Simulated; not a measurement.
WS:
```
CELL_PARAMETERS angstrom
      3.11331     0.00000     0.00000
     -1.55665     2.69620     0.00000
      0.00000     0.00000     3.46006
ATOMIC_POSITIONS crystal
  W  0.00000 0.00000 0.00000
  S  0.33333 0.66667 0.50000
```

Relaxed with PBE. Special points in fractions of this cell's reciprocal vectors: Γ (0.000, 0.000, 0.000); M (0.500, 0.000, 0.000); K (0.333, 0.333, 0.000); A (0.000, 0.000, 0.500); L (0.500, 0.000, 0.500); H (0.333, 0.333, 0.500).

Q: List the band energies nearest the Fermi level at these points for PBE (plane waves, PAW).

A: In eV from the Fermi level; about four levels below and three above (degenerate sets whole), none deeper than 8.9 eV; points with the same levels are listed once.

```json
[
 {"k": "Γ", "below": "-5.30 -4.97 -4.30 -4.30", "above": "0.23 0.23 1.63 1.63"},
 {"k": "M", "below": "-6.77 -4.48 -3.68 -0.85", "above": "2.09 2.31 2.36"},
 {"k": "K", "below": "-6.62 -2.58 -0.87 -0.60", "above": "0.85 5.37 8.29"},
 {"k": "A", "below": "-3.69 -3.69 -1.96 -1.96 -0.87", "above": "1.23 1.23 5.70"},
 {"k": "L", "below": "-7.98 -7.98 -5.76 -2.69", "above": "0.61 1.69 2.20"},
 {"k": "H", "below": "-8.56 -7.45 -6.18 -2.20", "above": "0.69 2.09 2.14"}
]
```

Space group P-6m2. The start of the workflow was typed in or built on a structure type; neither database checked (COD, Materials Project) lists it. Its standing as an ambient phase is unchecked. Symmetry was held in the PBE relaxation; whether a distortion lowers the energy is not shown. The workflow began spin-polarised and lost its moments. Its formation energy is positive at this level, so the cell may be metastable or incomplete. Scalar-relativistic: spin–orbit coupling is off unless named, which matters more the heavier the elements.

Potentials: the earlier of the program's two PAW sets.
